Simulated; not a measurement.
Calculated with an electronic-structure code: LuTiF₆, relaxation

The command:

```bash
dft run input.yaml --threads 2 --pin off --max-ram 2560MiB --backend cpu --events-out ev --progress --plain --runs-dir out
```

Input:

```yaml
crystal:
  lattice:
    - [5.191037, 0.0, 0.0]
    - [-2.475038, 4.564149, 0.0]
    - [-0.126537, -3.015057, 4.846406]
  atoms:
    - { symbol: F, position: [0.5802, 0.4397, 0.7236] }
    - { symbol: F, position: [0.4198, 0.5603, 0.2764] }
    - { symbol: Ti, position: [0.5, 0.0, 0.5] }
    - { symbol: F, position: [0.2685, 0.8775, 0.7277] }
    - { symbol: F, position: [0.7315, 0.1225, 0.2723] }
    - { symbol: F, position: [0.8632, 0.1258, 0.7329] }
    - { symbol: F, position: [0.1368, 0.8742, 0.2671] }
    - { symbol: Lu, position: [0.0, 0.0, 0.0] }
kpoints:
  mp_grid: { grid: [4, 5, 4], shift: [0.0, 0.5, 0.5] }
magnetization:
  spin_polarized: false
scf:
  occupations: { method: cold, width: 0.1399 }
  lower_state_search: "off"
hamiltonian:
  pseudopotentials: { kind: paw }
  xc: pbe
basis:
  ecutwfc: 420
  fft_grid_basis: typed
relax:
  max_steps: 80
  cell: { p_target: 0.0 }
output:
  forces: true
  stress: true
  eigenvalues: true
  populations: true
  elf: true
  write_potential: true
  volumetric_format: npy
  dos:
    e_range: [-12, 8]
    de: 0.05
    projected: { site_lists: { F: [F], Lu: [Lu], Ti: [Ti] } }
  bader: false
checkpoint:
  read: saved_state
```

Origin of the cell: a known structure type with other elements, at an estimated volume, so it need not be a known compound.

The saved state is a converged single point of the same cell.

Steps («new basis» is an SCF on plane waves selected anew at the same cell):

| step | ΔF (meV/atom) | max force component (eV/Å) | P (GPa) | volume (Å³) | SCF iterations | step was |
| --- | --- | --- | --- | --- | --- | --- |
| 1 | 0.0 | 2.206 | 7.01 | 114.82 | 11 | accepted |
| 2 | -74.0 | 0.767 | 3.86 | 118.30 | 13 | accepted |
| 3 | -84.1 | 0.098 | -0.59 | 125.71 | 13 | accepted |
| 4 | -84.9 | 0.076 | -0.10 | 125.48 | 10 | accepted |
| 5 | -84.8 | 0.007 | -0.03 | 126.37 | 9 | accepted |
| 6 | -84.7 | 0.001 | 0.00 | 126.51 | 10 | accepted |
| 7 | -96.7 | 0.005 | 1.35 | 126.51 | 14 | new basis |
| 8 | -99.2 | 0.011 | 0.83 | 130.78 | 11 | accepted |
| 9 | -94.1 | 0.073 | -1.72 | 140.22 | 12 | accepted |
| 10 | -98.9 | 0.034 | 0.28 | 137.32 | 9 | accepted |
| 11 | -97.9 | 0.008 | 0.00 | 139.05 | 11 | accepted |
| 12 | -95.8 | 0.018 | -0.83 | 141.00 | 15 | rejected |
| 13 | -97.5 | 0.007 | -0.01 | 139.60 | 15 | accepted |
| 14 | -96.6 | 0.010 | -0.40 | 140.53 | 14 | accepted |
| 15 | -97.1 | 0.005 | -0.10 | 140.06 | 8 | accepted |
| 16 | -97.2 | 0.002 | 0.00 | 139.98 | 9 | accepted |
| 17 | -97.1 | 0.005 | -0.02 | 140.09 | 13 | accepted |
| 18 | -110.7 | 0.009 | 0.51 | 140.09 | 12 | new basis |
| 19 | -110.3 | 0.058 | -0.41 | 140.84 | 11 | rejected |
| 20 | -111.5 | 0.001 | 0.07 | 140.83 | 14 | accepted |
| 21 | -111.5 | 0.000 | -0.01 | 140.95 | 8 | accepted |
| 22 | -112.0 | 0.000 | 0.02 | 140.95 | 10 | new basis |
| 23 | -112.1 | 0.002 | 0.04 | 140.93 | 8 | accepted |
| 24 | -112.1 | 0.002 | 0.04 | 140.93 | 8 | new basis |
| 25 | -112.1 | 0.000 | 0.00 | 140.98 | 10 | accepted |
| 26 | -112.1 | 0.000 | 0.00 | 140.98 | 9 | new basis |

The starting structure.

Space group P-1 (No. 2); the run's cell has a = 5.191 Å, b = 5.192 Å, c = 5.709 Å, α = 116.98°, β = 91.27°, γ = 118.47°. Shortest distances: F–Ti 1.85 Å, F–Lu 2.13 Å, F–F 2.59 Å.

The relaxed structure.

Space group Fm-3m (No. 225); the run's cell has a = 5.841 Å, b = 5.841 Å, c = 5.843 Å, α = 120.00°, β = 90.00°, γ = 120.00°. Shortest distances: F–Ti 1.98 Å, F–Lu 2.15 Å, F–F 2.80 Å.

```yaml
crystal:
  lattice:
    - [5.84056, -0.07743, 0.03016]
    - [-2.85280, 5.09722, -0.03034]
    - [-0.06924, -3.35787, 4.78109]
  atoms:
    - { symbol: F, position: [0.73923, 0.47922, 0.73961] }
    - { symbol: F, position: [0.26077, 0.52078, 0.26039] }
    - { symbol: Ti, position: [0.50000, 0.00000, 0.50000] }
    - { symbol: F, position: [0.26038, 0.99959, 0.73962] }
    - { symbol: F, position: [0.73962, 0.00041, 0.26038] }
    - { symbol: F, position: [0.74001, 0.00036, 0.73958] }
    - { symbol: F, position: [0.25999, 0.99964, 0.26042] }
    - { symbol: Lu, position: [0.00000, 0.00000, 0.00000] }
```

* Free energy lowered by: 112.1 meV/atom
* Volume change: 22.78 %
* Final pressure: 0.00 GPa
* Relaxation steps listed: 26
* Formation energy (elements under the same functional, gases as molecules, uncorrected): -3.623 eV/atom

Caveats: no dispersion correction, so spacings can come out too large where layers or molecules are weakly bound; no moments, though an odd count or open d shells may carry them; no spin-orbit coupling, though heavy elements are present; the k mesh is coarse if the cell is a metal; the relaxation held the start's symmetry, so the end may be a saddle point.

It ran for 5.5 min on 2 threads of Arm Neoverse V2 (shared host), peak memory 0.57 GiB, from a saved density.
